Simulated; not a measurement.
The relaxed structure here is a generated cell of TiB2: the first start was made by placing the elements on the sites of a structure type, and the end was not matched to a known phase here, so it may be hypothetical. Known forms of TiB2 include space group No. 191.

The end point of a relaxation of TiB₂. Space group Fd-3m (No. 227). All values below come from r2SCAN (plane waves to 500 eV, PAW, scalar-relativistic).

```xyz
12
Lattice="0.0000 3.9366 3.9366 3.9366 0.0000 3.9366 3.9366 3.9366 0.0000" Properties=species:S:1:pos:R:3 pbc="T T T"
Ti     0.9842     0.9842     0.9842
Ti     0.9842     2.9525     2.9525
Ti     2.9525     0.9842     2.9525
Ti     2.9525     2.9525     0.9842
B      3.3101     3.3101     3.3101
B      3.3101     4.5632     4.5632
B      4.5632     3.3101     4.5632
B      4.5632     4.5632     3.3101
B      6.5315     6.5315     6.5315
B      6.5315     5.2784     5.2784
B      5.2784     6.5315     5.2784
B      5.2784     5.2784     6.5315
```

- Volume per atom: 10.17 Å³
- Band gap: no gap (metallic)
- Density of states at the Fermi level: about 0.54 states/eV/atom (0.05 eV Fermi–Dirac broadening, 8×8×8 k-mesh)
- Shortest distances: B–B 1.77 Å; B–Ti 2.38 Å; Ti–Ti 2.78 Å
- k-mesh: 8×8×8

Band energies at high-symmetry points (eV from the Fermi level; labels of this space group; no spin-orbit coupling), from −5 eV up to 2.3 eV:

| point | energies |
|---|---|
| Γ | -3.95 -3.95 -3.95 -2.40 -2.40 -2.24 -1.47 -0.30 -0.30 1.04 1.04 1.04 1.27 1.27 1.56 1.56 1.56 1.69 1.69 1.69 |
| X | -4.55 -4.55 -3.64 -3.64 -2.49 -2.49 -2.30 -2.30 -1.54 -1.54 -1.19 -1.19 -1.13 -1.13 0.31 0.31 1.18 1.18 1.91 1.91 |
| U | -4.70 -4.44 -3.88 -3.70 -3.55 -2.75 -2.10 -1.87 -1.37 -1.34 -1.26 -1.06 -0.79 -0.73 -0.13 0.01 0.82 0.90 1.53 2.03 |
| K | -4.70 -4.44 -3.88 -3.70 -3.55 -2.75 -2.10 -1.87 -1.37 -1.34 -1.26 -1.06 -0.79 -0.73 -0.13 0.01 0.82 0.90 1.53 2.03 |
| L | -4.16 -3.15 -2.90 -2.78 -2.78 -2.11 -2.11 -1.47 -1.47 -0.62 -0.42 0.28 0.28 0.49 0.49 1.00 1.20 1.34 2.12 2.12 2.28 2.28 |
| W | -4.61 -4.61 -3.82 -3.82 -3.27 -3.27 -1.76 -1.76 -1.40 -1.40 -1.20 -1.20 -0.65 -0.65 -0.03 -0.03 0.49 0.49 2.10 2.10 2.28 2.28 |

The run was done without spin polarisation, so magnetic order was not tested.

The run could not lose the symmetry of its start: the end is stationary, and may be a saddle point rather than a minimum.
